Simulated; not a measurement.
NaYS$_{2}$ in space group R-3m (No. 166; Na on 3a, Y on 3b, S on 6c), the unnamed program at the PBEsol level (PAW). The conduction-band minimum lies at F, with 3 equivalent valleys. Second derivatives d²E/dk² of the lowest band at one valley (eV·Å²), along Cartesian directions:

```csv
direction,d²E/dk²
[100],12.29
[010],19.73
[001],11.73
[110],9.560
[101],6.865
[011],12.76
```

Question: Find the principal effective masses, the density-of-states mass and the conductivity mass.

Answer: Off-diagonal terms follow from H_xy = H[110] − (H_xx + H_yy)/2, and m*/mₑ = 7.620 eV·Å² over each eigenvalue: 0.32, 0.47, 1.9. One valley's DOS mass (m₁m₂m₃)^(1/3) = 0.66, conductivity mass 3/(Σ 1/mᵢ) = 0.52 mₑ.

Question: What effective density of states Nc follows at 300 K for parabolic valleys?

Answer: Nc = 2.509e19 × 3 × (0.66)^(3/2) ≈ 4.0e19 cm⁻³.

The first step of the workflow began from a Materials Project structure, measured or hypothetical; the Crystallography Open Database files this formula in space group No. 166, but the cells were not matched. Whether it is the stable phase at ambient conditions was not checked. Symmetry was held in the PBEsol relaxation; whether a distortion lowers the energy is not shown. The run is not spin-polarised. Spin–orbit coupling is left out wherever it is not named.

Potentials: the later of the program's two PAW sets.

Edges and masses are those of Kohn–Sham bands, whose gap is no quasiparticle gap.
